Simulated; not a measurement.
An input:

Input:
```yaml
crystal:
  lattice:
    - [2.9454873618, 0.0, 0.0]
    - [0.0, 2.9454873618, 0.0]
    - [0.0, 0.0, 2.9454873618]
  atoms:
    - { symbol: Cr, position: [0.0, 0.0, 0.0], spin: 2.74 }
    - { symbol: Cr, position: [0.5, 0.5, 0.5], spin: -2.74 }
kpoints:
  mp_grid: { grid: [14, 14, 14] }
  band_path:
    path:
      - [[0.0, 0.0, 0.0], [0.0, 0.5, 0.0], [0.5, 0.5, 0.0], [0.0, 0.0, 0.0], [0.5, 0.5, 0.5], [0.0, 0.5, 0.0]]  # Γ-X-M-Γ-R-X
      - [[0.5, 0.5, 0.5], [0.5, 0.5, 0.0]]  # R-M
    npoints: 18
hamiltonian:
  xc: r2scan
  dispersion: d4
  pseudopotentials: { kind: paw }
magnetization: { spin_polarized: true }
scf:
  n_extra_bands: 11
  convergence: { dr2_threshold: 0.0000000001 }
  occupations: { method: gaussian, width: 0.1 }
checkpoint: { write: metal.run }
output:
  forces: true
  stress: true
  eigenvalues: true
  cutoff_correction: 700 eV
  dos:
    e_range: [-15.0, 12.0]
    de: 0.05
    nscf_kmesh: { grid: [21, 21, 21] }
    projected: { site_lists: { cell: [Cr] } }
```

Problem. How many symmetry operations and irreducible k-points will the run report?

Solution. 48 operations, 120 of 2744 k-points.

Problem. With a cutoff of 500 eV, how many plane waves at Γ?

Solution. 619.

It took about 40 core-seconds (a rough figure) on shared server cores.

Space group Im-3m (bcc (W type)). The r²SCAN+D4 relaxation kept the symmetry of its start, as lowered by the spin order. The final state is antiferromagnetic, chosen from 3 collinear starts compared on coarse meshes (ties went to the first, and starts can fall back to one state), not a proven ground state. Textbook magnetic order: a spin-density-wave antiferromagnet. Other orbital occupations within this spin state were not tried. The pairwise dispersion correction was not fitted to metals. Point labels and valley counts follow the cell and symmetry of the run, lower than the named group.

Potentials: the later of the program's two PAW sets.

The program is a plane-wave DFT code.
